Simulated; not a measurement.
Relaxed-ion elastic tensor of KNbO3 in space group R3m (No. 160; K on 3a, Nb on 3a, O on 9b) in GPa (Voigt order), DFT-PBEsol with PAW potentials; density 4.65 g/cm³, 12.84 Å³ per atom.

```
  237   95.3   71.9  -31.3    0.0    0.0
 95.3    237   71.9   31.3    0.0    0.0
 71.9   71.9    236    0.0    0.0    0.0
-31.3   31.3    0.0   34.3    0.0    0.0
  0.0    0.0    0.0    0.0   34.3  -31.3
  0.0    0.0    0.0    0.0  -31.3   70.9
```

Problem. Is the crystal mechanically stable?

Solution. Yes: the smallest eigenvalue of C is 16.3 GPa.

Problem. Work out the Voigt, Reuss and Hill averages.

Solution. K_V = 132, K_R = 132, K_H = 132; G_V = 59.3, G_R = 31.9, G_H = 45.6 GPa.

Problem. Give Young's modulus, Poisson's ratio, Pugh's ratio and the universal anisotropy index.

Solution. E = 9KG/(3K + G) = 123 GPa; ν = 0.34; K/G = 2.89 (ductile by the Pugh limit of 1.75); A_U = 5G_V/G_R + K_V/K_R − 6 = 4.29.

Problem. Estimate the sound speeds and the Debye temperature.

Solution. v_l = √((K + 4G/3)/ρ) = 6430 m/s, v_t = √(G/ρ) = 3130 m/s, mean 3520 m/s; Θ = (h/k)(3n/4πV)^(1/3) v_m = 447 K.

Problem. How much does each axis shrink under pressure?

Solution. Linear compressibilities β_i = Σ_j S_ij (j = 1 to 3): x 2.4, y 2.4, z 2.8 per TPa.

This is a known low-temperature phase of the composition, computed here at zero pressure and temperature. Symmetry was held in the PBEsol relaxation; of distortions, only those at the zone centre were tested. The run is not spin-polarised.

Potentials: the later of the program's two PAW sets.
